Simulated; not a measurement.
This input for ThBr2 (fluorite structure) was spoiled on purpose:

```yaml
crystal:
  lattice:
    - [0.0, 3.4963524985, 3.4963524985]
    - [3.4963524985, 0.0, 3.4963524985]
    - [3.4963524985, 3.4963524985, 0.0]
  atoms:
    - { symbol: Th, position: [0.0, 0.0, 0.0] }
    - { symbol: Br, position: [0.25, 0.25, 0.25] }
    - { symbol: Br, position: [0.75, 0.75, 0.75] }
basis:
  ecutwfc: 420
  ecutrho_ratio: 4
kpoints:
  mp_grids: { grid: [8, 8, 8] }
hamiltonian:
  xc: pbesol
scf:
  occupations: { method: gaussian, width: 0.05 }
  max_iter: 60
output:
  forces: true
  stress: true
```

Launched as:
```sh
dft run input.yaml --threads 4 --pin off --max-ram 4096MiB --backend cpu --events-out ev --progress --plain --runs-dir out
```

Task: What is wrong with it?

Result: A misspelt key. Against the sound input: kpoints.mp_grid: "mp_grid" → "mp_grids" (the cap on iterations is only a precaution).

What the program printed:

```
Error: YAML parse error: error: line 14 column 3: unknown field `mp_grids`, expected one of mp_grid, list, band_path, initial_grid, further_shifts
  --> <input>:14:3
   |
```

The input was refused before any iteration. It took of the order of 0.01 core-seconds on a shared host. The run before the change (PBEsol, 420 eV, 8×8×8 mesh) gave:

```tsv
run	P (GPa)	gap on the mesh (eV)	cell moment (μB)	largest force component (eV/Å)
sound	0.0	metal	–	0.000
```

The structure was built from a prototype; whether the compound forms in it isn't claimed.

Of that run: Compounds of this kind are often insulators, so the metal found may come from the functional, which lacks a U or exact exchange, or from the structure.
